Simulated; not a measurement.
Consider the following.

Li₂H₆Pt:
```xyz
9
Lattice="0.0000 3.3376 3.3376 3.3376 0.0000 3.3376 3.3376 3.3376 0.0000" Properties=species:S:1:pos:R:3 pbc="T T T"
Li     5.0064     5.0064     5.0064
Li     1.6688     1.6688     1.6688
H      3.3376     3.3376     5.0458
H      3.3376     3.3376     1.6294
H      5.0458     3.3376     3.3376
H      1.6294     3.3376     3.3376
H      3.3376     5.0458     3.3376
H      3.3376     1.6294     3.3376
Pt     0.0000     0.0000     0.0000
```

This is the HSE06-relaxed structure.

Q: All from HSE06 (plane waves, PAW), unless another level is named. Estimate the smallest direct gap on the standard path.

A: 5.64 eV.

Q: Predict the band gap.

A: 3.88 eV (indirect).

Q: Next, the valence-band maximum?

A: on the K–Γ line, 50 % of the way from K.

Q: And the conduction-band minimum?

A: at X (3 equivalent valleys).

Space group Fm-3m. The first step of the workflow began from a Materials Project structure, measured or hypothetical; the Crystallography Open Database copy checked does not list it. Whether it is the stable phase at ambient conditions was not checked. The HSE06 relaxation kept the symmetry of its start; whether a distortion lowers the energy is not shown. No spin polarisation was allowed. The hybrid was solved on a coarse mesh, the path and, where they were found, the r²SCAN edge points; its band edges are the extreme levels among these. Scalar-relativistic: spin–orbit coupling is off unless named, which matters more the heavier the elements.

Potentials: the later of the program's two PAW sets.
